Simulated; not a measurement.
Input file for the program:

Input:
```yaml
crystal:
  lattice:
    - [-2.1269925487, 2.1269925487, 3.9642949496]
    - [2.1269925487, -2.1269925487, 3.9642949496]
    - [2.1269925487, 2.1269925487, -3.9642949496]
  atoms:
    - { symbol: Mo, position: [0.9864765157, 0.4864765157, 0.5] }
    - { symbol: Mo, position: [0.2364765157, 0.2364765157, 0.0] }
    - { symbol: Mo, position: [0.7635234843, 0.7635234843, 0.0] }
    - { symbol: Mo, position: [0.5135234843, 0.0135234843, 0.5] }
    - { symbol: N, position: [0.25, 0.75, 0.5] }
    - { symbol: N, position: [0.5, 0.5, 0.0] }
kpoints:
  mp_grid: { grid: [14, 14, 14] }
  band_path:
    path:
      - [[0.0, 0.0, 0.0], [0.0, 0.0, 0.5], [0.25, 0.25, 0.25], [0.0, 0.5, 0.0], [0.0, 0.0, 0.0], [0.5, 0.5, -0.5], [0.3219680984, 0.6780319016, -0.3219680984]]  # Γ-X-P-N-Γ-M-S
      - [[-0.3219680984, 0.3219680984, 0.3219680984], [0.0, 0.0, 0.0]]  # S_0-Γ
      - [[0.0, 0.0, 0.5], [-0.1439361967, 0.1439361967, 0.5]]  # X-R
      - [[0.5, 0.5, -0.1439361967], [0.5, 0.5, -0.5]]  # G-M
    npoints: 12
hamiltonian:
  xc: r2scan
  pseudopotentials: { paw: { folder: ./paw }, kind: paw }
scf:
  n_extra_bands: 12
  convergence: { dr2_threshold: 0.0000000001 }
  occupations: { method: gaussian, width: 0.05 }
checkpoint: { write: metal.run }
output:
  forces: true
  stress: true
  eigenvalues: true
  cutoff_correction: 700 eV
  dos:
    e_range: [-15.0, 12.0]
    de: 0.05
    nscf_kmesh: { grid: [21, 21, 21] }
    projected: { site_lists: { cell: [Mo, N] } }
```

Output (shortened):

```
Pseudopotential: Mo, paw, valence charge 14
Pseudopotential: N, paw, valence charge 5
Functional definition: r2SCAN
Crystal: 6 atoms, lattice volume = 71.739 Å³
Basis set: ecut = 500 eV, 1791 PW (Γ), exchange–correlation on 160×160×160 points (64 copies of the dense FFT grid, shifted against one another)
Bands: 45, of which v1, the nominal top of the filled ones, is band 33 counted from 1 (32 counted from 0)
Symmetry: 16 space group operations
Space group: I41/amd (ITA 141), of the structure as read, at distance tolerance 4.2e-5 Å
k-points: 244 of 2744
SCF iter   1: F=—  HF=-20644.683472 eV  |F-HF|=—  |Δ(HF+E_count)|=         —  Δρ=1.19e-1  dr2=1.17e1  dr2_τ=1.06e0  ethr=3.10e-3  ⟨swp⟩=5.7  Hψ=39995  notcnv=0  defer=161
preconditioner: auto → Kerker (q_TF=auto, 2.691 Å⁻¹)
SCF iter   2: F=—  HF=-20642.257572 eV  |F-HF|=—  |Δ(HF+E_count)|=    2.43e0  Δρ=5.19e-2  dr2=1.90e0  dr2_τ=2.79e-1  ethr=3.10e-3  ⟨swp⟩=2.4  Hψ=21186  notcnv=0  defer=875
SCF iter   3: F=—  HF=-20642.035101 eV  |F-HF|=—  |Δ(HF+E_count)|=   2.22e-1  Δρ=2.04e-2  dr2=3.08e-1  dr2_τ=1.98e-2  ethr=2.87e-3  ⟨swp⟩=2.6  Hψ=18895  notcnv=0  defer=836
SCF iter   4: F=—  HF=-20642.046843 eV  |F-HF|=—  |Δ(HF+E_count)|=   1.17e-2  Δρ=3.96e-3  dr2=1.43e-2  dr2_τ=7.07e-4  ethr=4.66e-4  ⟨swp⟩=2.9  Hψ=19722  notcnv=0  defer=836
SCF iter   5: F=—  HF=-20642.047479 eV  |F-HF|=—  |Δ(HF+E_count)|=   6.36e-4  Δρ=9.65e-4  dr2=8.78e-4  dr2_τ=3.04e-5  ethr=2.17e-5  ⟨swp⟩=2.1  Hψ=14011  notcnv=0  defer=821
SCF iter   6: F=—  HF=-20642.047455 eV  |F-HF|=—  |Δ(HF+E_count)|=   2.38e-5  Δρ=2.04e-4  dr2=1.70e-5  dr2_τ=1.58e-6  ethr=1.33e-6  ⟨swp⟩=2.4  Hψ=15440  notcnv=0  defer=821
SCF iter   7: F=—  HF=-20642.047472 eV  |F-HF|=—  |Δ(HF+E_count)|=   1.63e-5  Δρ=5.16e-5  dr2=1.66e-6  dr2_τ=1.44e-7  ethr=2.58e-8  ⟨swp⟩=3.0  Hψ=19361  notcnv=0  defer=821
SCF iter   8: F=—  HF=-20642.047472 eV  |F-HF|=—  |Δ(HF+E_count)|=   5.80e-7  Δρ=1.04e-5  dr2=6.16e-8  dr2_τ=2.78e-9  ethr=2.52e-9  ⟨swp⟩=2.7  Hψ=18375  notcnv=0  defer=821
SCF iter  10: F=-20642.047472 eV  HF=-20642.047472 eV  |F-HF|=4.73e-11  |Δ(HF+E_count)|=   1.81e-9  Δρ=3.88e-7  dr2=6.74e-11  dr2_τ=5.96e-12  ethr=1.00e-12  ⟨swp⟩=11.5  Hψ=48559  notcnv=0
SCF 1 converged in 10 iterations: F = -20642.047472 eV  dr2 = 6.74e-11
NSCF: frozen V_eff on 112 k-points
NSCF: frozen V_eff on 726 k-points
SCF converged after 10 iterations
Free energy (F): -20642.047472 eV
Harris-Foulkes:  -20642.047472 eV  (|F-HF|=4.73e-11)
Internal energy: -20642.042158 eV  (E = F + TS)
E sigma→0 (E₀):  -20642.044815 eV
Entropy (-TS):   -0.005314 eV (-0.886 meV/atom)
Estimated correction to a cutoff of 700 eV: -0.012407 eV
Fermi energy:    21.091700 eV
--- Per-component energies (eV) ---
  E_band       = -209.696999
  E_kinetic    = 1947.602139
  E_local      = -3287.232030  (includes V_loc(G=0)·N_el)
  E_nonlocal   = 661.580881
  E_hartree    = 1114.167977
  E_xc         = -801.899591
  E_vxc        = -1148.598341  (∫ρ·V_xc dr)
  E_paw        = -13172.019649  (= ΣΔE_a)
  E_vpaw       = -685.725943  (= ΣTr[D̂ρ^β])
  E_aug_tail   = 0.000099  (compensation charges beyond the density's cutoff)
  E_vtau       = 74.340344  (kinetic-family band-sum trace: ∫τ·v_τ [+ j·A + Jᵃ·Aᵃ] dr)
  E_ewald      = -7103.298052
  E_core_change = -0.943934  (= ΣΔE_core)
  E_smearing   = -0.005314  (= −TS)
  E_closure    = 0.000000  (closes the sum)
  Σ components = -20642.047472   (vs F -20642.047472, Δ=0.00e0)
  [band-id]    e_kinetic+e_local+e_nonlocal+2·e_hartree+e_vxc+e_vpaw+e_augmentation_tail+e_vtau = -209.696896   (vs E_band -209.696999, Δ=1.03e-4)
--- Forces (eV/Å), atoms counted from 1 ---
  atom   1  Mo     0.00000000     0.00000000    -0.00043986
  atom   2  Mo     0.00000000     0.00000000    -0.00043986
  atom   3  Mo     0.00000000     0.00000000     0.00043986
  atom   4  Mo     0.00000000     0.00000000     0.00043986
  atom   5  N      0.00000000     0.00000000     0.00000000
  atom   6  N      0.00000000     0.00000000     0.00000000
  max |Σ_I F_I| component: 3.60e-17 eV/Å
--- Stress (GPa, compression-positive) ---
       -0.000291       0.000000       0.000000
        0.000000      -0.000291       0.000000
        0.000000       0.000000       0.007700
  P = ⅓ Tr σ = 0.0024 GPa (0.024 kbar)
--- Band table (eV; the first three rows and the last of 244) ---
  k-point 0: bands = ["-42.7236", "-42.5188", "-42.5015", "-42.4594", "-16.5089", "-16.2456", "-16.2456", "-16.2191", "-16.2191", "-16.0028", "-15.9829", "-15.8990", "-15.8990", "-15.5420", "-15.3530", "-15.3530", "2.5259", "3.0930", "13.8869", "14.8813", …
  k-point 1: bands = ["-42.7184", "-42.5206", "-42.5037", "-42.4607", "-16.4980", "-16.2930", "-16.2612", "-16.2238", "-16.2021", "-16.0051", "-15.9683", "-15.8865", "-15.8571", "-15.5519", "-15.3759", "-15.3549", "2.5953", "3.1490", "13.8348", "14.5581", …
  k-point 2: bands = ["-42.7032", "-42.5255", "-42.5099", "-42.4649", "-16.4646", "-16.3882", "-16.3524", "-16.1641", "-16.1557", "-16.0552", "-15.9154", "-15.8497", "-15.7772", "-15.5806", "-15.4340", "-15.3606", "2.7940", "3.3083", "13.6838", "13.9879", …
  k-point 243: bands = ["-42.6037", "-42.6037", "-42.4992", "-42.4992", "-16.5255", "-16.5255", "-16.0946", "-16.0946", "-16.0222", "-16.0222", "-15.9317", "-15.9317", "-15.7250", "-15.7250", "-15.4339", "-15.4339", "2.8656", "2.8656", "14.2810", "14.2810", …
```

Cost: about 5 core-minutes (a rough figure) on shared cores.

Space group I4_1/amd (anti-anatase). The first step of the workflow began from a Materials Project structure, measured or hypothetical; the Crystallography Open Database files this formula in space group No. 141, but the cells were not matched. Whether it is the stable phase at ambient conditions was not checked. The r²SCAN relaxation kept the symmetry of its start; its stability against distortions is not shown here. The run is not spin-polarised. Scalar-relativistic: spin–orbit coupling is off unless named, which matters more the heavier the elements.

Potentials: the earlier of the program's two PAW sets. The files were generated under PBE; for other functionals the program regenerates the frozen cores, and for LDA and PBEsol the local potential too.

The program is a plane-wave DFT code.
